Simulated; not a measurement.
HfTeSe:
```cif
data_HfSeTe
_chemical_formula_sum 'Hf1 Te1 Se1'
_space_group_name_H-M_alt 'P3m1'
_space_group_IT_number 156
_space_group_name_Hall 'P 3 -2"'
_cell_length_a 3.87960
_cell_length_b 3.87960
_cell_length_c 6.59874
_cell_angle_alpha 90.000
_cell_angle_beta 90.000
_cell_angle_gamma 120.000
loop_
_atom_site_label
_atom_site_type_symbol
_atom_site_symmetry_multiplicity
_atom_site_Wyckoff_symbol
_atom_site_fract_x
_atom_site_fract_y
_atom_site_fract_z
_atom_site_occupancy
Hf1 Hf 1 a 0.00000 0.00000 0.98162 1
Te1 Te 1 c 0.66667 0.33333 0.25763 1
Se1 Se 1 b 0.33333 0.66667 0.76076 1
```

Relaxed at zero pressure with the unnamed program at the r²SCAN+D4 level (PAW).

### Question
The volume is raised by 6 % and shape and atoms relax at that volume. What pressure results, and how do the axes share the change?

### Answer
-0.8 GPa; a 0.6 %, b 0.6 %, c 4.8 %; the energy rises by 5 meV/atom.

### Question
The gap sampled on the k-mesh is 0.12 eV before. And after?

### Answer
0.23 eV.

### Question
Give the new structure.

### Answer

Space group P3m1 (No. 156); a = b = 3.9025 Å, c = 6.9128 Å, α = β = 90.00°, γ = 120.00°

```csv
atom,site,symmetry,x,y,z
Hf,1a,3m.,0.0000,0.0000,0.9822
Te,1c,3m.,0.6667,0.3333,0.2453
Se,1b,3m.,0.3333,0.6667,0.7725
```

The phase is kept; no other phase was compared at this pressure.

The first step of the workflow began from a Materials Project structure, measured or hypothetical; the Crystallography Open Database copy checked does not list it. Its standing as an ambient phase is unchecked. The cell was relaxed with r²SCAN+D4 under the symmetry of its start; its stability against distortions is not shown here. The run is not spin-polarised. Spin–orbit coupling is left out wherever it is not named.

Potentials: the later of the program's two PAW sets.
